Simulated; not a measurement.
ZrSiO4:
Space group I4₁/amd, origin choice 1 (No. 141); a = 6.6236 Å, b = 6.6236 Å, c = 5.9887 Å, α = 90.00°, β = 90.00°, γ = 90.00°

| atom | site | symmetry | x | y | z |
|---|---|---|---|---|---|
| Zr | 4a | -4m2 | 0.0000 | 0.0000 | 0.0000 |
| Si | 4b | -4m2 | 0.0000 | 0.0000 | 0.5000 |
| O | 16h | .m. | 0.3160 | 0.0000 | 0.0709 |
(The calculation used a cell of 12 atoms; values per cell refer to that cell.)

Relaxed with r²SCAN.

### Question
Tabulate the valence density and the electron localisation function along the shortest Si–O contact (1.62 Å), DFT-r²SCAN with PAW potentials.

### Answer


| distance from Si (Å) | density (e/Å³) | ELF |
|---|---|---|
| 0.16 | 0.07 | 0.28 |
| 0.24 | 0.10 | 0.14 |
| 0.32 | 0.17 | 0.13 |
| 0.41 | 0.27 | 0.20 |
| 0.49 | 0.41 | 0.36 |
| 0.57 | 0.58 | 0.56 |
| 0.65 | 0.77 | 0.71 |
| 0.73 | 1.00 | 0.80 |
| 0.81 | 1.27 | 0.84 |
| 0.89 | 1.60 | 0.85 |
| 0.97 | 2.06 | 0.85 |
| 1.06 | 2.71 | 0.83 |
| 1.14 | 3.57 | 0.79 |
| 1.22 | 4.55 | 0.71 |
| 1.30 | 5.53 | 0.59 |
| 1.38 | 6.37 | 0.44 |
| 1.46 | 7.03 | 0.30 |

The density is the valence pseudo-density with augmentation charge, so density and ELF within about 1 Å of a nucleus are not all-electron values.

Space group I4_1/amd. Symmetry was held in the r²SCAN relaxation; of distortions, only those at the zone centre were tested. No spin polarisation was allowed.

Potentials: the later of the program's two PAW sets.
